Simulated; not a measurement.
A starting guess for AgW:

```yaml
crystal:
  lattice:
    - [1.60010, -4.86542, 0.00000]
    - [1.60010, 4.86542, 0.00000]
    - [0.00000, 0.00000, 4.01592]
  atoms:
    - { symbol: Ag, position: [0.63900, 0.36100, 0.25000] }
    - { symbol: W, position: [0.91800, 0.08200, 0.25000] }
    - { symbol: Ag, position: [0.36100, 0.63900, 0.75000] }
    - { symbol: W, position: [0.08200, 0.91800, 0.75000] }
```

Question: What pressure and largest force component does DFT-PBEsol with PAW potentials find here?

Answer: 26.5 GPa and 2.03 eV/Å.

Question: Cell and atoms are relaxed under the start's symmetry. What changes?

Answer: The volume grows by 4.6 % and the energy changes by -670 meV/atom; space group Cmcm. Structure at the end of this first relaxation, on a coarse k-mesh:
```yaml
crystal:
  lattice:
    - [1.34276, -5.44893, 0.00000]
    - [1.34276, 5.44893, 0.00000]
    - [0.00000, 0.00000, 4.47142]
  atoms:
    - { symbol: Ag, position: [0.68428, 0.31572, 0.25000] }
    - { symbol: W, position: [0.94137, 0.05863, 0.25000] }
    - { symbol: Ag, position: [0.31572, 0.68428, 0.75000] }
    - { symbol: W, position: [0.05863, 0.94137, 0.75000] }
```

The start of the workflow was typed in or built on a structure type; neither database checked (COD, Materials Project) lists it. Its standing as an ambient phase is unchecked. Symmetry was held in the PBEsol relaxation; whether a distortion lowers the energy is not shown. The run is not spin-polarised. Its formation energy is positive at this level, so the cell may be metastable or incomplete. Scalar-relativistic: spin–orbit coupling is off unless named, which matters more the heavier the elements.

Potentials: the later of the program's two PAW sets.
